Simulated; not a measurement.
The slice is one period of a {100} plane through atoms; its size isn't given.

Computed with r2SCAN (plane waves to 500 eV, PAW, scalar-relativistic). These are valence fields of a PAW run, semicore shells included where kept as valence: close to a nucleus they are smooth pseudo fields.

```
|==**%%@@@@@@@@%%##**++++==++++**##%%@@@@@@@@%%**|
|##%%@@@@@@@@%%####**++======++**####%%@@@@@@@@%%|
|@@@@@@@@@@@@%%##**++++======++++**##%%@@@@@@@@@@|
|@@@@@@@@@@%%##****++====--====++****##%%@@@@@@@@|
|@@@@@@@@%%####**++====------====++**####%%@@@@@@|
|@@@@%%%%####**++====--::::::--====++**####%%%%@@|
|%%%%####****++====--::::::::::--====++****####%%|
|######****++====--::::......::::--====++****####|
|******++++====--::......  ......::--====++++****|
|++++++++====--::::..          ..::::--====++++++|
|++++======--::::....          ....::::--======++|
|++======----::::..              ..::::----======|
|++++======--::::....          ....::::--======++|
|++++++++====--::::..          ..::::--====++++++|
|******++++====--::......  ......::--====++++****|
|######****++====--::::......::::--====++****####|
|%%%%####****++====--::::::::::--====++****####%%|
|@@@@%%%%####**++====--::::::--====++**####%%%%@@|
|@@@@@@@@%%####**++====------====++**####%%@@@@@@|
|@@@@@@@@@@%%##****++====--====++****##%%@@@@@@@@|
|@@@@@@@@@@@@%%##**++++======++++**##%%@@@@@@@@@@|
|##%%@@@@@@@@%%####**++======++**####%%@@@@@@@@%%|
|==**%%@@@@@@@@%%##**++++==++++**##%%@@@@@@@@%%**|
|..==##@@@@@@@@%%##**++++++++++**##%%@@@@@@@@##==|
```
Scale: ten equal steps from -1.72 (start of ' ') to -0.15 (end of '@'), in the order ' .:-=+*#%@'. Values: log₁₀ of the valence density in e/Å³. The map has 24 points along u (two characters each, u = 0 at the left) and 24 along v (v = 0 in the bottom row). The scale is logarithmic, as a density can span decades between atoms and voids.

```
|xxxxxx44889999999977553322335577999999998844xxxx|
|xxxxxx66889999998877553322335577889999998866xxxx|
|xx4466889999999988664422222244668899999999886644|
|888888999999998877553322112233557788999999998888|
|999999999999887766442211111122446677889999999999|
|999999999988776655331111001111335566778899999999|
|999999998877665533221100000011223355667788999999|
|999988887766553322110000000000112233556677888899|
|777777665544332211000000000000001122334455667777|
|555555443322111100000000000000000011112233445555|
|333333222211110000000000000000000000111122223333|
|222222221111000000000000000000000000001111222222|
|333333222211110000000000000000000000111122223333|
|555555443322111100000000000000000011112233445555|
|777777665544332211000000000000001122334455667777|
|999988887766553322110000000000112233556677888899|
|999999998877665533221100000011223355667788999999|
|999999999988776655331111001111335566778899999999|
|999999999999887766442211111122446677889999999999|
|888888999999998877553322112233557788999999998888|
|xx4466889999999988664422222244668899999999886644|
|xxxxxx66889999998877553322335577889999998866xxxx|
|xxxxxx44889999999977553322335577999999998844xxxx|
|xxxxxxxx8899999999775533223355779999999988xxxxxx|
```
Scale: ten equal steps from 0.01 (start of '0') to 0.85 (end of '9'), in the order '0123456789'. Values: electron localisation function (ELF). The map has 24 points along u (two characters each, u = 0 at the left) and 24 along v (v = 0 in the bottom row). Points within 0.5 Å of a nucleus are blanked (x), as the pseudised field means little there.

### Question
Which relaxed crystal do these maps come from?
A. GaSb (zinc blende)
B. AlP (zinc blende)
C. CdTe (zinc blende)

### Answer
B, AlP (zinc blende). Atoms on the slice: P at (0.00, 0.00)

All were relaxed with their symmetry unable to fall. Spin-orbit coupling is left out. The PAW data are the program's earlier set.
